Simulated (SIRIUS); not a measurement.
Set-up for a self-consistent single point of Ta2O5 (P2/m, 7 atoms in the cell; from Materials Project mp-1238961, changed as shown).

```
Ta2O5
1.0
    3.76458     0.00000     0.00000
    0.00000     3.78547     0.00000
   -1.78256     0.00000     6.39838
Ta O
2 5
Direct
  0.64953   0.00000   0.79131
  0.35047   0.00000   0.20869
  0.66212   0.50000   0.79833
  0.33788   0.50000   0.20167
  0.18976   0.00000   0.87062
  0.81024   0.00000   0.12938
  0.50000   0.00000   0.50000
```

Computed with LDA (PW92), GBRV LDA ultrasoft pseudopotentials (plane waves; SIRIUS 7.12.0).

SIRIUS settings:

```
key                                                                   value
--------------------------------------  -----------------------------------
parameters.ngridk                                                     6 6 4
parameters.xc_functionals                           [XC_LDA_X, XC_LDA_C_PW]
parameters.gk_cutoff                                           6.325 1/bohr
parameters.pw_cutoff                                          14.143 1/bohr
parameters.smearing                                             fermi_dirac
parameters.smearing_width                                     0.00183747 Ha
potentials                              GBRV LDA ultrasoft pseudopotentials
parameters.electronic_structure_method                      pseudopotential
parameters.num_bands                                                     34
parameters.num_mag_dims                                                   0
parameters.num_dft_iter                                                 100
parameters.energy_tol                                              1e-07 Ha
parameters.density_tol                                                1e-06
mixer.type                                                         anderson
mixer.beta                                                              0.7
mixer.use_hartree                                                      true
```

Question: Estimate, at this level of theory: gap on the k-point mesh, pressure and largest force (vector length).

Answer: The run gave:

* **Gap on the k-point mesh**: 2.25 eV
* **Pressure**: 10.01 GPa
* **Largest force (vector length)**: 0.365 eV/Å

Gaps are taken between levels on the mesh.

For comparison: a first run was changed to give this one (lattice scaled by 0.98), and from it to this one the free energy goes up by 13.3 meV/atom, the pressure goes from -5.66 to 10.01 GPa, the largest force goes from 0.198 to 0.365 eV/Å and the gap on the mesh goes from 2.115 to 2.254 eV.

Spin-orbit coupling is left out, which matters for bands and gaps with elements this heavy. The structure comes from a collection of computed structures, made at another level of theory; the collection holds predicted forms beside known ones.

Cost on one core: about 60 core-seconds (a rough figure).
